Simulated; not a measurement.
# EuAlSi: Al vacancy

All numbers are calculated (PBEsol, collinear spin, no spin-orbit coupling; PAW set soft_2, 420 eV, k-mesh 3×3×3), not measured.

The relaxed host crystal (no gap at this level of theory):

```
Al Eu Si
1.0
     4.20179    0.00000    0.00000
    -2.10089    3.63886    0.00000
     0.00000    0.00000    4.22360
Al Eu Si
1 1 1
Direct
  0.66667 0.33333 0.50000
  0.00000 0.00000 0.00000
  0.33333 0.66667 0.50000
```

Supercell of 24 atoms, rows of the matrix [[2,0,0],[0,2,0],[0,0,2]] times the cell vectors; Al vacancy at (0.667, 0.333, 0.500) in fractions of the cell above. Atoms are relaxed at the host's cell, from a start shaken by 0.03 Å near the defect. The cell loses 1 of its 8 Al, so this is a heavily defective crystal.

Distances from the empty Al site (Å), by shell of the perfect crystal:

| shell | perfect crystal | relaxed, charge 0 |
| --- | --- | --- |
| 3 Si | 2.43 | 2.35 |
| 6 Eu | 3.22 | 3.13 |

```csv
charge,moment of the cell (μB),gap of the cell on the mesh (eV)
0,55.52,0.00
```

At charge 0 the unpaired electrons sit on atoms with moments (μB): 8 Eu of 6.67.

Formation energy of the neutral defect: 1.50 eV, taking atoms from and to the elements' standard states (no corrections for gases), so it belongs to those chemical potentials alone.

Relaxed cell at charge 0:

```
EuAlSi V_Al charge 0
1.0
     8.4036    0.0000    0.0000
    -4.2018    7.2777    0.0000
     0.0000    0.0000    8.4472
Al Eu Si
7 8 8
Direct
  0.3333 0.1663 0.7501
  0.3248 0.6621 0.2501
  0.3357 0.6675 0.7502
  0.8375 0.1748 0.2500
  0.8321 0.1639 0.7502
  0.8375 0.6620 0.2501
  0.8321 0.6675 0.7501
  0.4959 0.4917 0.4916
  0.4959 0.4917 0.0087
  0.4960 0.0036 0.4916
  0.4959 0.0036 0.0087
  0.9999 0.4996 0.4998
  0.9999 0.4997 0.0004
  0.0079 0.0036 0.4916
  0.0079 0.0036 0.0087
  0.1721 0.3275 0.2502
  0.1672 0.3324 0.7501
  0.1721 0.8439 0.2501
  0.1672 0.8341 0.7501
  0.6556 0.3275 0.2501
  0.6655 0.3324 0.7501
  0.6666 0.8330 0.2502
  0.6666 0.8330 0.7501
```

Caveats: 4f shell without a U, which puts 4f levels too near the Fermi level; open f or d shells may hold a state above the lowest; small supercell, so energies and levels can be off by tenths of an eV; one random start near the defect, so other minima are possible.

Wall times, where recorded: PBEsol cell relaxation (3 atoms), 15 s; PBEsol single point (24 atoms), 26 s; PBEsol relaxation (23 atoms), 5 min. They ran on 8 threads of AMD EPYC 7R43 (Zen 3). Launch command: `dft run input.yaml --threads 8 --pin off --max-ram 14336MiB --backend cpu --events-out ev --progress --plain --runs-dir out`. The times give a sense of scale, and aren't a controlled comparison. The machines were shared with other jobs. The program was a development build.
